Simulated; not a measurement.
ScB$_{2}$:
```xyz
3
Lattice="-1.3297 1.3297 4.2776 1.3297 -1.3297 4.2776 1.3297 1.3297 -4.2776" Properties=species:S:1:pos:R:3 pbc="T T T"
Sc     0.0000     0.0000     0.0000
B      0.0000     0.0000     2.4676
B      0.0000     0.0000     6.0877
```

Relaxed with PBEsol. Special points in fractions of this cell's reciprocal vectors: Γ (0.000, 0.000, 0.000); X (0.000, 0.000, 0.500); P (0.250, 0.250, 0.250); N (0.000, 0.500, 0.000); M (0.500, 0.500, -0.500); S (0.274, 0.726, -0.274); S0 (-0.274, 0.274, 0.274); R (-0.048, 0.048, 0.500); G (0.500, 0.500, -0.048).

Q: List the band energies nearest the Fermi level at these points for the unnamed program at the PBEsol level (PAW).

A: In eV from the Fermi level; about four levels below and three above (degenerate sets whole), none deeper than 8.9 eV; points with the same levels are listed once.

```
k                          below           above
-  -----------------------------  --------------
Γ              -4.22 -3.23 -0.51  0.13 0.13 4.91
X        -4.80 -2.58 -2.05 -0.11  2.19 3.34 4.54
P  -5.81 -5.81 -4.72 -3.22 -1.01  1.10 1.10 1.11
N        -8.89 -8.27 -3.16 -1.89  0.04 2.55 4.25
M              -7.08 -0.60 -0.53  0.87 0.87 3.26
S              -7.87 -3.17 -2.19  0.16 2.49 4.33
R        -4.72 -2.10 -1.95 -0.04  1.82 3.71 3.84
```

Space group I4/mmm (MoSi2 or CaC2 type). The cell is a constructed one: a structure type filled with these elements; neither database checked (COD, Materials Project) lists it. COD files the formula under space group No. 191. Its standing as an ambient phase is unchecked. The cell was relaxed with PBEsol under the symmetry of its start. At this level the phase is dynamically unstable (imaginary phonons). The run is not spin-polarised.

Potentials: the earlier of the program's two PAW sets. The files were generated under PBE; for other functionals the program regenerates the frozen cores, and for LDA and PBEsol the local potential too.
